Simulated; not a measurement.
## Computed properties of Mg

Mg:
```
CELL_PARAMETERS angstrom
      1.57005     0.90647     7.60683
     -1.57005     0.90647     7.60683
      0.00000    -1.81294     7.60683
ATOMIC_POSITIONS crystal
  Mg 0.00000 0.00000 0.00000
  Mg 0.22204 0.22204 0.22204
  Mg 0.77796 0.77796 0.77796
```

Space group R-3m (No. 166), 9R (Sm type); conventional cell a = b = 3.140 Å, c = 22.820 Å, α = β = 90.00°, γ = 120.00°.

Method: LDA in a plane-wave PAW code. The cell and atoms are relaxed at this level. Other levels are named where they apply.

### Cell and energy

```yaml
volume_per_atom: 21.65 Å³
density: 1.86 g/cm³
```

### Electronic structure

```yaml
electronic_character: metallic (no gap)
Density of states at the Fermi level: 0.42 states/eV per atom (mean over ±0.08 eV)
```

### Mechanics

```yaml
Bulk modulus (Birch–Murnaghan fit): 39.5 GPa
Pressure derivative B′: 4.0
Elastic constants (relaxed ions, GPa): C11 = 66.9, C12 = 28.3, C13 = 23.2, C14 = -0.1, C33 = 72.9, C44 = 20.3
mechanical_stability: stable (all eigenvalues of C positive)
hill_bulk_and_shear_moduli: 39.6 and 20.7 GPa
Young's modulus: 52.9 GPa
Poisson's ratio: 0.28
debye_temperature_from_the_elastic_constants: 397 K
```

### Phonons

```yaml
highest_zone_centre_frequency: 225 cm⁻¹
zone_centre_stability: no imaginary mode at Γ
```

The first step of the workflow began from a Materials Project structure, measured or hypothetical; the Crystallography Open Database copy checked does not list it. It is not the phase usual at ambient conditions (space group No. 194). The LDA relaxation kept the symmetry of its start. As this level gives no gap, shear constants depend on the k-mesh and smearing (Fermi–Dirac, 0.1 eV here). As this level gives no gap, phonon frequencies hold no LO–TO term and depend on the k-mesh and smearing (Fermi–Dirac, 0.1 eV here). Axis ratios of metals converge slowly with the k-mesh, so a and c are less sure than the volume.

Potentials: the earlier of the program's two PAW sets. The files were generated under PBE; for other functionals the program regenerates the frozen cores, and for LDA and PBEsol the local potential too.
